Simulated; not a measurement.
AcSi2 in the fluorite structure

Computed with an electronic-structure code (plane waves, PAW, 600 eV cutoff): PBEsol, scalar-relativistic, no spin polarisation, 8×8×8 k-mesh, Gaussian smearing of 0.05 eV; PAW files: the program's generated set soft_2.

```yaml
crystal:
  lattice:
    - [0.00000, 3.52958, 3.52958]
    - [3.52958, 0.00000, 3.52958]
    - [3.52958, 3.52958, 0.00000]
  atoms:
    - { symbol: Ac, position: [0.00000, 0.00000, 0.00000] }
    - { symbol: Si, position: [0.25000, 0.25000, 0.25000] }
    - { symbol: Si, position: [0.75000, 0.75000, 0.75000] }
```

This is a trial structure made by placing the elements on a prototype's sites, so it needn't be the stable form.

Path: Γ–X–U | K–Γ–L–W–X, with Γ = (0.000, 0.000, 0.000), X = (0.500, 0.000, 0.500), U = (0.625, 0.250, 0.625), K = (0.375, 0.375, 0.750), L = (0.500, 0.500, 0.500), W = (0.500, 0.250, 0.750) in reciprocal vectors of the calculation's cell.

Is it a metal or an insulator, and if it has a gap, where are the band edges on this path?

A metal: bands cross the Fermi level.

Bands as a text map, energy in eV from the Fermi level (dashes), each leg drawn with the same width:
```
  4.86 |   ****    **    ***               *********    
  4.57 |   * *       *****        *        *     **     
  4.29 |    * *     **    **             **        *    
  4.00 |         ********** *         ***           **  
  3.71 |       *****        *      * *        **********
  3.43 |   *  *            *       **      ***          
  3.14 |  *                       *  *    *******       
  2.86 |    **        ****   *        *****      *      
  2.57 | *  *        *    ***    *                *     
  2.29 |   * * ******        *                    ******
  2.00 |  *** *  **  ***  *** * *             ****  **  
  1.71 |***    **       **   ***             *        **
  1.43 |*    *          *     ****          *           
  1.14 |     **     **** *    *   *       ****          
  0.86 | *     *****         *   * *     * *  **********
  0.57 |          **         *    *     * *        **   
  0.29 |            *     * *      ********       *     
  0.00 |----*--------***----*--------*---*-**---**------
 -0.29 |  *             *  *         ****    ****       
 -0.57 |                  *         *   *    *   ***    
 -0.86 |   *   ************              *  *       ****
 -1.14 |   *  *   **        *      *      **        **  
 -1.43 |     *      **    *                        *    
 -1.71 |  * *         ****        *      **       *     
 -2.00 |   **              * *      ********     *      
 -2.29 | **              ****    ***       ******       
 -2.57 |**                   *****           *          
 -2.86 |     *          *                     ***       
        Γ      X      UK       Γ       L       W       X
```

The calculation's cell holds 29 valence electrons, an odd number. Without magnetic order each band takes two, so one stays part-filled and the crystal must be a metal.

For elements this heavy, spin–orbit coupling would shift levels and gaps; it isn't included here. Spin polarisation wasn't tried.

The PBEsol single point behind this (3 atoms in its input) needed 7.8 s of wall time on 4 threads (processor not recorded). Launch command: `dft run input.yaml --threads 4 --pin off --max-ram 4096MiB --backend cpu --events-out ev --progress --plain --runs-dir out`. The program was a development build.
